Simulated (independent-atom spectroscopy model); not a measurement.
Simulated for a thin foil from relativistic binary-encounter-Bethe cross sections with tabulated yields, Coster-Kronig feeding and branching; no absorption or detector response. Only a fixed set of main lines is modelled (Kα, Kβ; from Sc Lℓ, Lη, Lα, Lβ1-4,6,15, Lγ1-3; from Gd Mα and Mβ, which are rough), and Siegbahn partners within 80 eV are merged at their weighted mean. Lines under 0.5 % are left out. Conditions: 200 keV beam, spectrum up to 20 keV.

Q: Every element of the compound shows at least one peak. Which elements are present, and in what ratio?

```csv
energy (keV),relative intensity
0.525,100.0
0.811,4.8
0.831,1.1
0.929,77.7
0.949,20.0
1.022,3.9
2.307,36.3
2.464,2.2
8.041,74.2
8.905,9.9
```

In this model the signal per atom, relative to the largest, is 0.515 for the peak at 0.525, 1.00 for the peak at 0.929, 0.934 for the peak at 2.307.

A: Cu₂SO₅. Assignments: 0.525 O Kα1,2, 0.811 Cu Lℓ, 0.831 Cu Lη, 0.929 Cu Lα1,2, 0.949 Cu Lβ1, 1.022 Cu Lβ3,4, 2.307 S Kα1,2, 2.464 S Kβ1,3, 8.041 Cu Kα1,2, 8.905 Cu Kβ1,3. Intensity over signal per atom gives O 100.0/0.515 ≈ 190, Cu 77.7/1.00 ≈ 78, S 36.3/0.934 ≈ 39, in the ratio 5 : 2 : 1.
